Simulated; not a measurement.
CuPt:
```
CuPt
1.0
    1.35690     0.78341     4.26691
   -1.35690     0.78341     4.26691
    0.00000    -1.56681     4.26691
Cu Pt
1 1
Cartesian
  0.00000   0.00000   0.00000
  0.00000   0.00000   6.40036
```

Relaxed with r²SCAN. Special points in fractions of this cell's reciprocal vectors: Γ (0.000, 0.000, 0.000); T (0.500, 0.500, 0.500); H2 (0.811, 0.189, 0.500); H0 (0.500, -0.189, 0.189); L (0.500, 0.000, 0.000); S0 (0.345, -0.345, 0.000); S2 (0.655, 0.000, 0.345); F (0.500, 0.000, 0.500).

**Question.** List the band energies nearest the Fermi level at these points for r²SCAN (plane waves, PAW).

**Answer.** In eV from the Fermi level; about four levels below and three above (degenerate sets whole), none deeper than 8.9 eV; … stands for higher levels left out; points with the same levels are listed once.

```csv
k,below,above
Γ,-1.84 -1.84 -0.45 -0.45 -0.07,…
T,-1.94 -1.94 -1.18 -1.18,…
H2,-1.98 -1.91 -1.26 -0.60,3.99 4.62 …
L,-2.67 -2.16 -2.08 -1.45,0.48 1.06 3.61
S0,-2.04 -1.80 -1.31 -0.69,4.10 4.39 …
F,-1.15 -0.57 -0.55 -0.22,0.51 1.97 …
```

Space group R-3m. The first step of the workflow began from a Materials Project structure, measured or hypothetical; the Crystallography Open Database copy checked does not list it. With Cu and Pt taken as one species the cell is nearly, but not exactly, face-centred cubic (Fm-3m), so it may be an ordered model of a mixed-site phase. Whether it is the stable phase at ambient conditions was not checked. Symmetry was held in the r²SCAN relaxation; its stability against distortions is not shown here. The run is not spin-polarised. Scalar-relativistic: spin–orbit coupling is off unless named, which matters more the heavier the elements.

Potentials: the later of the program's two PAW sets.
